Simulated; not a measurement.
A starting guess for Pt:

```yaml
crystal:
  lattice:
    - [0.00000, 1.96000, 1.96000]
    - [1.96000, 0.00000, 1.96000]
    - [1.96000, 1.96000, 0.00000]
  atoms:
    - { symbol: Pt, position: [0.00000, 0.00000, 0.00000] }
```

Q: What pressure does the unnamed program at the LDA level (PAW) find here?

A: -6.0 GPa.

Q: Cell and atoms are relaxed under the start's symmetry. What changes?

A: The volume shrinks by 2.1 % and the energy changes by -6 meV/atom; space group Fm-3m. Structure at the end of this first relaxation, on a 14×14×14 k-mesh:
```yaml
crystal:
  lattice:
    - [0.00000, 1.94650, 1.94650]
    - [1.94650, 0.00000, 1.94650]
    - [1.94650, 1.94650, 0.00000]
  atoms:
    - { symbol: Pt, position: [0.00000, 0.00000, 0.00000] }
```

The cell was relaxed with LDA under the symmetry of its start. No spin polarisation was allowed. Spin–orbit coupling is left out wherever it is not named.

Potentials: the earlier of the program's two PAW sets, made for a functional other than LDA, which can shift the pressure and the volume somewhat. The files were generated under PBE; for other functionals the program regenerates the frozen cores, and for LDA and PBEsol the local potential too.
